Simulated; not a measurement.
**Is this Lu₅F stable against decomposition?**

These are results of DFT PBE, scalar-relativistic, plane waves, PAW, not measurements. All cells share a 420 eV cutoff and Γ-centred k meshes spaced at most about 0.3 Å⁻¹ (about 0.25 or finer for metals, 2π included). No spin polarisation.

Formation energies are uncorrected and refer to the elements' standard structures at the same level (F₂ as a molecule).

These are static total energies at zero pressure.

The competitors are the elements and 1 reference phase of this chemical system (from databases or known types: LuF3), relaxed at the same level; other known phases may be missing.

The candidate was reached from: random cell.

```xyz
6
Lattice="5.6786 0.0000 0.0000 -2.8393 4.9178 0.0000 0.0000 0.0000 6.0050" Properties=species:S:1:pos:R:3 pbc="T T T"
Lu    0.0000    3.2786    4.5617
Lu    0.0000    3.2786    1.4433
Lu    2.8393    1.6393    1.4433
Lu    2.8393    1.6393    4.5617
Lu    0.0000    0.0000    0.0000
F     0.0000    0.0000    3.0025
```

Task: Is it stable, and against what?

Result: Not stable. Its formation energy is 0.063 eV/atom. The lowest competing mixture at this composition is this:

| phase | space group | source | share of atoms | ΔE_f (eV/atom) |
| --- | --- | --- | --- | --- |
| Lu | - | element | 0.7778 | 0.000 |
| LuF3 | P-3m1 (No. 164) | Materials Project | 0.2222 | -3.975 |

The mixture lies at -0.883 eV/atom, and the candidate lies 0.95 eV/atom above it. The candidate matches no cell in the subsets of the Crystallography Open Database and the Materials Project at hand. The margin is far too high for a likely synthesis.
